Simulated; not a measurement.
SmCrO$_{3}$:
```
CELL_PARAMETERS angstrom
      3.79172     0.00000     0.00000
      0.00000     3.79172     0.00000
      0.00000     0.00000     3.79172
ATOMIC_POSITIONS crystal
  Cr 0.50000 0.50000 0.50000
  Sm 0.00000 0.00000 0.00000
  O  0.50000 0.50000 0.00000
  O  0.00000 0.50000 0.50000
  O  0.50000 0.00000 0.50000
```
Starting moments (μB, in the order of the atoms Cr Sm O O O): 2.3 5.6 0.0 0.0 0.0.

Relaxed with PBEsol.

**Question.** Map the spin density (μB/Å³) on the plane through (0.500, 0.500, 0.500) spanned by u = [1, 0, 0] and v = [0, 1, 1] in lattice vectors, from PBEsol (plane waves, PAW).

**Answer.** x is the fraction of u, y of v (the angle between them is 90°; rows are the nearest grid lines); atoms in the plane: Cr at (0.00, 0.00), Sm at (0.50, 0.50), O at (0.50, 0.00).
```
|-:.              .:-|
|::.              .::|
|...              ...|
|                    |
|                    |
|                    |
|                    |
|                    |
|                    |
|        .::.        |
|       .=**=.       |
|       :*@@*:       |
|       :*@@*:       |
|       .=**=.       |
|        .::.        |
|                    |
|                    |
|                    |
|                    |
|                    |
|                    |
|...              ...|
|::.              .::|
|-:.              .:-|
```
Scale: ten equal steps from -0.110 (start of ' ') to 10.9 (end of '@'), in the order ' .:-=+*#%@'; x runs from 0.000 to 1.00, y from 0.000 (bottom) to 1.00 (top).

The density is the valence pseudo-density with augmentation charge, so density and ELF within about 1 Å of a nucleus are not all-electron values.

Space group Pm-3m (cubic perovskite). The workflow started from an entry of the Crystallography Open Database (COD). Whether it is the stable phase at ambient conditions was not checked. The cell was relaxed with PBEsol under the symmetry of its start; whether a distortion lowers the energy is not shown. The final state is ferromagnetic, the only order run, not a proven ground state. The 4f shell is in the valence, and the state reached may lie above the lowest one. No Hubbard U is applied. Scalar-relativistic: spin–orbit coupling is off unless named, which matters more the heavier the elements.

Potentials: the later of the program's two PAW sets.
